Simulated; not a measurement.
Unnamed-code input:

Unnamed-code input:
```yaml
crystal:
  lattice:
    - [3.4600000446, 0.0, 0.0]
    - [-1.7300000223, 2.9964479357, 0.0]
    - [0.0, 0.0, 5.53254]
  atoms:
    - { symbol: Tl, position: [0.3333333333, 0.6666666667, 0.75] }
    - { symbol: Tl, position: [0.6666666667, 0.3333333333, 0.25] }
kpoints:
  mp_grid: { grid: [11, 11, 6] }
hamiltonian:
  xc: r2scan
  dispersion: d4
  pseudopotentials: { kind: paw }
scf:
  occupations: { method: gaussian, width: 0.1 }
relax:
  f_tol: 0.02
  max_steps: 150
  cell: {}
output: { eigenvalues: true }
```

Output (shortened):

```
Relaxation: its limit of steps is 150 (relax.max_steps)
Pseudopotentials: kind: paw
Pseudopotential: Tl, paw, valence charge 13
Functional definition: r2SCAN
Crystal: 2 atoms, lattice volume = 57.360 Å³
Basis set: ecut = 500 eV, 1461 PW (Γ), exchange–correlation on 108×108×180 points (64 copies of the dense FFT grid, shifted against one another)
Bands: 17, of which v1, the nominal top of the filled ones, is band 13 counted from 1 (12 counted from 0)
Symmetry: 24 space group operations
Space group: P63/mmc (ITA 194), of the structure as read, at distance tolerance 3.9e-5 Å
k-points: 64 of 726
PAW frozen core: Tl, regenerated for the run's functional
Initial wavefunctions: pseudopotential atomic-orbital guess
Eigensolver: davidson
Functional: x = r2scan, c = r2scan; τ floored in thin density (d = 2e-4 eV/Å³)
all-band conjugate gradients solve this SCF's bands
SCF 1 converged in 7 iterations: F = -22917.394774 eV  dr2 = 2.54e-8
relax step   1: F+E_penalty+E_count = -22917.39477378 eV  Δ(F+E_penalty+E_count) = +0.000e0 eV  max|allowed force component| = 1.388e-17 eV/Å  Δτ_max = 0.0000 Å  P = +1.130 GPa  Ω = 57.360 Å³  (7 SCF iters, dr2 threshold 1.00e-7 eV, accepted)
density extrapolation: transplant  |δρ|_rms = 9.793e-3 e/Å³  SAD shift = 1.782e-2 e/Å³
Crystal: 2 atoms, lattice volume = 58.952 Å³
Basis set: ecut = 500 eV, 1485 PW (Γ), exchange–correlation on 108×108×180 points (64 copies of the dense FFT grid, shifted against one another)
Initial density: handed on by an earlier stage of this run
Initial wavefunctions: those handed on with the density
SCF 2 converged in 6 iterations: F = -22917.400782 eV  dr2 = 3.11e-8
relax step   2: F+E_penalty+E_count = -22917.40078203 eV  Δ(F+E_penalty+E_count) = -6.008e-3 eV  max|allowed force component| = 3.614e-17 eV/Å  Δτ_max = 0.0000 Å  P = +0.118 GPa  Ω = 58.952 Å³  energy of the carried Pulay correction = -4.685e-5 eV  (6 SCF …
density extrapolation: transplant  |δρ|_rms = 9.460e-3 e/Å³  SAD shift = 2.980e-3 e/Å³
Crystal: 2 atoms, lattice volume = 59.172 Å³
SCF 3 converged in 5 iterations: F = -22917.401031 eV  dr2 = 4.38e-8
relax step   3: F+E_penalty+E_count = -22917.40103073 eV  Δ(F+E_penalty+E_count) = -2.487e-4 eV  max|allowed force component| = 3.737e-17 eV/Å  Δτ_max = 0.0000 Å  P = +0.009 GPa  Ω = 59.172 Å³  energy of the carried Pulay correction = -5.327e-5 eV  (5 SCF …
density extrapolation: transplant  |δρ|_rms = 9.406e-3 e/Å³  SAD shift = 6.801e-3 e/Å³
Crystal: 2 atoms, lattice volume = 59.300 Å³
Basis set: ecut = 500 eV, 1497 PW (Γ), exchange–correlation on 108×108×180 points (64 copies of the dense FFT grid, shifted against one another)
SCF 4 converged in 7 iterations: F = -22917.401361 eV  dr2 = 2.06e-8
relax step   4: F+E_penalty+E_count = -22917.40136137 eV  Δ(F+E_penalty+E_count) = -3.306e-4 eV  max|allowed force component| = 7.405e-17 eV/Å  Δτ_max = 0.0000 Å  P = +0.004 GPa  Ω = 59.300 Å³  energy of the carried Pulay correction = -5.717e-5 eV  (7 SCF …
Crystal: 2 atoms, lattice volume = 59.300 Å³
Initial wavefunctions: pseudopotential atomic-orbital guess (no wavefunctions were taken with the density)
SCF 5 converged in 5 iterations: F = -22917.401437 eV  dr2 = 1.71e-11
relax step   5: F+E_penalty+E_count = -22917.40143742 eV  Δ(F+E_penalty+E_count) = -7.605e-5 eV  max|allowed force component| = 7.405e-17 eV/Å  Δτ_max = 0.0000 Å  P = +0.006 GPa  Ω = 59.300 Å³  stress off target by 8.45e-3 GPa  SCF on the basis re-selected at …
SCF converged after 5 iterations
Stability not checked: this state was not tested for a lower state beside it, because too few of the mixer's solves of this state at the end of the SCF gave a …
Free energy (F): -22917.401437 eV
Harris-Foulkes:  -22917.401437 eV  (|F-HF|=7.28e-12)
Internal energy: -22917.394637 eV  (E = F + TS)
E sigma→0 (E₀):  -22917.398037 eV
Entropy (-TS):   -0.006801 eV (-3.400 meV/atom)
Fermi energy:    9.836769 eV
--- Per-component energies (eV) ---
  E_band       = -10.071281
  E_kinetic    = 668.651807
  E_local      = -1797.883944  (includes V_loc(G=0)·N_el)
  E_nonlocal   = 634.597180
  E_hartree    = 666.281838
  E_xc         = -437.261634
  E_vxc        = -313.457400  (∫ρ·V_xc dr)
  E_paw        = -20383.227822  (= ΣΔE_a)
  E_vpaw       = -558.671152  (= ΣTr[D̂ρ^β])
  E_aug_tail   = 0.000035  (compensation charges beyond the density's cutoff)
  E_vtau       = 24.128675  (kinetic-family band-sum trace: ∫τ·v_τ [+ j·A + Jᵃ·Aᵃ] dr)
  E_ewald      = -2270.408245
  E_disp       = -0.223373  (pairwise vdW)
  E_core_change = 2.079522  (= ΣΔE_core)
  E_smearing   = -0.006801  (= −TS)
  E_closure    =  0.000000  (closes the sum)
  Σ components = -22917.401437   (vs F -22917.401437, Δ=0.00e0)
--- Forces (eV/Å), atoms counted from 1 ---
  atom   1  Tl     0.00000000     0.00000000     0.00000000
  atom   2  Tl     0.00000000     0.00000000     0.00000000
  max |Σ_I F_I| component: 2.31e-18 eV/Å
--- Stress (GPa, compression-positive) ---
        0.005231       0.000000       0.000000
        0.000000       0.005231       0.000000
        0.000000       0.000000       0.008454
  P = ⅓ Tr σ = 0.0063 GPa (0.063 kbar)
  The stress holds the Pulay correction. Without it, at fixed plane waves, as pw.x and ABINIT print it: P = 0.0016 GPa
  The stress includes an estimate of the error left by incomplete SCF convergence (largest component -0.0001 GPa).
--- Band table (eV; the first three rows and the last of 64) ---
  k-point 0: bands = ["-2.4620", "-2.2529", "-2.2529", "-2.2526", "-2.2012", "-2.2012", "-2.1590", "-2.1590", "-1.8203", "-1.8203", "-0.3333", "4.6316", "7.1665", "17.6526", "17.6526", "19.7731", "19.7731"]
  k-point 1: bands = ["-2.4434", "-2.2811", "-2.2811", "-2.2575", "-2.2175", "-2.2175", "-2.1046", "-2.1046", "-1.8300", "-1.8300", "-0.1770", "3.6567", "8.4525", "17.7782", "17.7782", "19.3190", "19.6266"]
  k-point 2: bands = ["-2.3943", "-2.3012", "-2.3012", "-2.2821", "-2.2550", "-2.2550", "-2.0128", "-2.0128", "-1.8638", "-1.8638", "0.3053", "2.2739", "10.7651", "16.3621", "18.1357", "18.1357", "19.2145"]
  k-point 63: bands = ["-2.4172", "-2.4172", "-2.2037", "-2.2037", "-2.1224", "-2.1224", "-2.0109", "-2.0109", "-1.8076", "-1.8076", "5.3673", "5.3673", "8.7651", "8.7651", "10.6057", "10.6057", "17.5837"]
  band table: 17 of 17 bands, residual norms ≤ 1.0e-3 eV
--- Relaxed structure (4 steps of the walk, 4 accepted, 1 SCFs on fresh bases) ---
  F+E_penalty+E_count = -22917.40143742 eV   max|allowed force component| = 7.405e-17 eV/Å   (the final SCF, on the basis selected at the relaxed cell)
to start a new deck from the relaxed geometry:
  cell:  # Å, volume = 59.3001 Å³
    - [3.5158228476827706, 0.0, -1.113514377610916e-18]
    - [-1.7579114238413853, 3.0447919012990265, 5.56757188805458e-19]
    - [-1.7805094668543915e-18, 0.0, 5.539503760260971]
  atoms:
    - { symbol: Tl, position: [0.3333333333333333, 0.6666666666666666, 0.75] }
    - { symbol: Tl, position: [0.6666666666666666, 0.3333333333333333, 0.25] }
```

Cost: about 30 core-seconds (a rough figure) on shared cores.

Space group P6_3/mmc (hcp (Mg type)). Symmetry was held in the r²SCAN+D4 relaxation. The pairwise dispersion correction was not fitted to metals. Spin–orbit coupling is left out wherever it is not named.

Potentials: the later of the program's two PAW sets.

The unnamed code is a plane-wave DFT program.
